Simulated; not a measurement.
A structure of AlN relaxed with PBEsol (plane waves to 420 eV, PAW, scalar-relativistic); single points at other levels follow on the same geometry (PAW; HSE06 at 420 eV on a 10×10×10 k-mesh; no spin-orbit coupling). Space group Fm-3m (No. 225).

Space group Fm-3m (No. 225); a = 4.045 Å, b = 4.045 Å, c = 4.045 Å, α = 90.00°, β = 90.00°, γ = 90.00°

```json
[
 {"atom": "Al", "site": "4b", "symmetry": "m-3m", "x": "0.5000", "y": "0.5000", "z": "0.5000"},
 {"atom": "N", "site": "4a", "symmetry": "m-3m", "x": "0.0000", "y": "0.0000", "z": "0.0000"}
]
```
(The calculation used a cell of 2 atoms; values per cell refer to that cell.)

```tsv
level	gap (eV)	kind	conduction minimum
PBEsol	4.55	indirect	X
HSE06	(withheld)	–	(withheld)
```

Question: Fill in the missing entries.

Answer: 
- HSE06, gap (eV): 6.02
- HSE06, conduction minimum: X

HSE06 gaps come from a coarse mesh plus a few chosen points, so they may be too large. No spin polarisation in the result.

The run could not lose the symmetry of its start.

The relaxed structure has the type that AlN is known to take under pressure; here it was relaxed at zero pressure, from a generated start.
